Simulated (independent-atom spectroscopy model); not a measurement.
Monte Carlo simulation with 6000 electron tracks, free-atom Dirac elastic cross sections and the Joy-Luo stopping power; no straggling, secondaries or channelling. Densities come from database cells, mostly DFT-relaxed, and some compounds are hypothetical. Beam energy 20 keV, normal incidence.

Question: Which material comes closest to a target of 0.44 for backscatter coefficient?
A. Er₅Ga₃ (8.696 g/cm³)
B. YbMn₂Si₂ (7.052 g/cm³)
C. MgH₂Cl₂O (1.959 g/cm³)
D. Ca₄Ni₄Ge₃ (4.734 g/cm³)

Answer: A. The values are MgH₂Cl₂O 0.16; Ca₄Ni₄Ge₃ 0.28; YbMn₂Si₂ 0.35; Er₅Ga₃ 0.44.

Cost: 4 timed runs behind this (inputs of 5 to 24 atoms) took 0.83 to 1.4 s of wall time each, on one thread of Intel Xeon at 2.6 GHz (Ice Lake). The hosts were shared with other jobs.
